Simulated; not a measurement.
Fields on a plane of PdCl2 (space group Pnnm)

```
PdCl2
1.0
    3.81158     0.00000     0.00000
    0.00000     3.36099     0.00000
   -0.00415     0.00000    11.30923
Pd Cl
2 4
Direct
  0.00000   0.50000   0.00000
  0.50000   0.00000   0.50000
  0.37178   0.50000   0.36898
  0.62822   0.50000   0.63102
  0.12814   0.00000   0.86900
  0.87186   0.00000   0.13100
```

The slice is a (010) plane (indices of the conventional cell) through the point (0.128, 0.000, 0.869) (fractional), spanned by u = [010] and v = [100] in vectors of this cell: u (3.36 Å) and v (3.81 Å, at 90° to u). It covers one period; positions are fractions (u, v).

Atoms on it: Cl at (0.00, 0.00).

Calculation: PBEsol (plane waves to 420 eV, PAW, scalar-relativistic). k mesh 9×10×3. Near the nuclei the fields are pseudised (PAW); where an atom keeps semicore shells as valence, they peak there. PdCl2 is run without spin polarisation and with no Hubbard U. PdCl2 was relaxed with its symmetry unable to fall. The relaxation of PdCl2 began in P2/m and ended in this group.

```
|*#@@@@@%##******##%@@@@@#|
|@@@@@@@%##******##%@@@@@@|
|@@@@@@%%##******##%%@@@@@|
|@@@@@%%###******###%%@@@@|
|@@@@%%%##********##%%%@@@|
|@@%%%%##**********##%%%%@|
|%%%%###****++++****###%%%|
|#####****++++++++****####|
|###****++++++++++++****##|
|*****++++++++++++++++****|
|+++++++============++++++|
|++++==================+++|
|=========================|
|=======------------======|
|=======------------======|
|+++=====----------=====++|
|++++++===--------===+++++|
|****+++===------===+++***|
|##****+++===--===+++****#|
|#####**+++======+++**####|
|%%%%##***++====++***##%%%|
|@@%%%##**+++==+++**##%%%@|
|@@@@%%##**++++++**##%%@@@|
|@@@@@%%##**++++**##%%@@@@|
|@@@@@@%%#***++***#%%@@@@@|
|@@@@@@%%##******##%%@@@@@|
|*#@@@@@%##******##%@@@@@#|
| +%@@@@%##******##%@@@@%+|
```
Scale: ten equal steps from -3.00 (start of ' ') to 0.28 (end of '@'), in the order ' .:-=+*#%@'. Values: log₁₀ of the valence density in e/Å³. The map has 25 points along u (one character each, u = 0 at the left) and 28 along v (v = 0 in the bottom row). The scale is logarithmic, as a density can span decades between atoms and voids; values under 0.001 e/Å³ are set to 0.001.

```
|xxxxxxxx1456666541xxxxxxx|
|xxxxxxxx2455665542xxxxxxx|
|xxxxxxx034566665430xxxxxx|
|xxxxxxx245666666542xxxxxx|
|xxxxxx13566666666531xxxxx|
|xxxxx2456677777766542xxxx|
|xxx13466777777777766431xx|
|3345667778877778877766543|
|6677788888888888888887776|
|8888888888888888888888888|
|9999999999999999999999999|
|9999999999999999999999999|
|9999999999999999999999999|
|9999999999999999999999999|
|9999999999999999999999999|
|9999999999999999999999999|
|9999999999999999999999999|
|8888999999999999999999888|
|7777888999999999999888777|
|4445678889999999988876544|
|xxx23567888999988876532xx|
|xxxxx2467888888887642xxxx|
|xxxxxx24678888887642xxxxx|
|xxxxxxx256778877652xxxxxx|
|xxxxxxx035677776530xxxxxx|
|xxxxxxxx2566776652xxxxxxx|
|xxxxxxxx1456666541xxxxxxx|
|xxxxxxxx1456666541xxxxxxx|
```
Scale: ten equal steps from -1.00 (start of '0') to 7.16 (end of '9'), in the order '0123456789'. Values: electrostatic potential energy of an electron, from the cell's mean, in eV. The map has 25 points along u (one character each, u = 0 at the left) and 28 along v (v = 0 in the bottom row). Points within 1 Å of a nucleus are blanked (x), as the pseudised field means little there. Values under -1 eV are set to -1. The zero, the cell's mean, hangs on the PAW cores.
